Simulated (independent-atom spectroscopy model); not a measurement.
## X-ray reflectivity of CdTe / Al₂O₃

Model calculation of the specular X-ray reflectivity by Parratt recursion with Névot-Croce roughness and Henke factors; no beam divergence or background; θ is the grazing angle of incidence, not 2θ. Photon energy 8047.8 eV; layers from the top.

```
layer  density (g/cm³)  thickness (nm)  roughness of its top (nm)
 CdTe             5.25            14.8                       0.48
Al₂O₃             3.95       substrate                       0.72
```

| θ (°) | log₁₀ R |
| --- | --- |
| 0.1 | -0.03 |
| 0.15 | -0.06 |
| 0.2 | -0.09 |
| 0.25 | -0.14 |
| 0.3 | -0.45 |
| 0.35 | -0.86 |
| 0.4 | -1.37 |
| 0.45 | -1.79 |
| 0.5 | -1.93 |
| 0.55 | -2.04 |
| 0.6 | -2.25 |
| 0.65 | -2.53 |
| 0.7 | -2.76 |
| 0.75 | -2.83 |
| 0.8 | -2.86 |
| 0.85 | -2.98 |
| 0.9 | -3.17 |
| 0.95 | -3.39 |
| 1 | -3.50 |
| 1.05 | -3.52 |
| 1.1 | -3.56 |
| 1.15 | -3.68 |
| 1.2 | -3.85 |
| 1.25 | -4.02 |
| 1.3 | -4.08 |
| 1.35 | -4.10 |
| 1.4 | -4.15 |
| 1.45 | -4.27 |
| 1.5 | -4.43 |
| 1.55 | -4.56 |
| 1.6 | -4.61 |
| 1.65 | -4.64 |
| 1.7 | -4.70 |
| 1.75 | -4.81 |
| 1.8 | -4.95 |
| 1.85 | -5.06 |
| 1.9 | -5.11 |
| 1.95 | -5.16 |
| 2 | -5.23 |
| 2.05 | -5.33 |
| 2.1 | -5.46 |
| 2.15 | -5.55 |
| 2.2 | -5.61 |
| 2.25 | -5.67 |
| 2.3 | -5.75 |
| 2.35 | -5.85 |
| 2.4 | -5.96 |
| 2.45 | -6.05 |
| 2.5 | -6.12 |
| 2.55 | -6.18 |
| 2.6 | -6.27 |
| 2.65 | -6.37 |
| 2.7 | -6.47 |
| 2.75 | -6.56 |
| 2.8 | -6.63 |
| 2.85 | -6.71 |
| 2.9 | -6.80 |
| 2.95 | -6.90 |
| 3 | -6.99 |
| 3.05 | -7.08 |

The reflectivity stays below one half from 0.3° on. Away from its ends the grid shows no minima deeper than 0.02 in log₁₀ R, and log₁₀ R is -7.1 at 3.05°.
